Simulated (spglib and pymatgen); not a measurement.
**La(GeRu)2 in I4/mmm**

```cif
data_Ge4La2Ru4
_chemical_formula_sum 'La2 Ge4 Ru4'
_space_group_name_H-M_alt 'I4/mmm'
_space_group_IT_number 139
_space_group_name_Hall '-I 4 2'
_cell_length_a 4.30888
_cell_length_b 4.30888
_cell_length_c 10.14147
_cell_angle_alpha 90.000
_cell_angle_beta 90.000
_cell_angle_gamma 90.000
loop_
_atom_site_label
_atom_site_type_symbol
_atom_site_symmetry_multiplicity
_atom_site_Wyckoff_symbol
_atom_site_fract_x
_atom_site_fract_y
_atom_site_fract_z
_atom_site_occupancy
La1 La 2 a 0.00000 0.00000 0.00000 1
Ge1 Ge 4 e 0.00000 0.00000 0.36268 1
Ru1 Ru 4 d 0.00000 0.50000 0.25000 1
```

**Question.** Decompose the zone-centre vibrations into irreducible representations and say which are IR or Raman active.

**Answer.** Point group 4/mmm, 5 atoms in the primitive cell, 15 modes. Γ = A1g + B1g + 2Eg + 3A2u + 3Eu. Acoustic: A2u + Eu. IR active: 2A2u + 2Eu. Raman active: A1g + B1g + 2Eg. Silent: none. (Labels as in phonopy's character tables, standard setting.)

**Question.** State what symmetry allows for the dielectric, piezoelectric and elastic tensors.

**Answer.** 
| Property | Result |
|---|---|
| Point group | 4/mmm |
| Centre of inversion | yes |
| Chiral (Sohncke) group | no |
| Spontaneous polarisation | forbidden |
| Dielectric tensor | 2 independent; non-zero ε11, ε22, ε33 |
| Piezoelectric tensor | all zero |
| Elastic tensor | 6 independent; non-zero C11, C12, C13, C22, C23, C33, C44, C55, C66 |

(Cartesian frame: a along x, b in the xy plane; Voigt indices.)

Structure: Materials Project mp-19900, relaxed with DFT. Worked out with spglib and pymatgen to 0.01 Å.
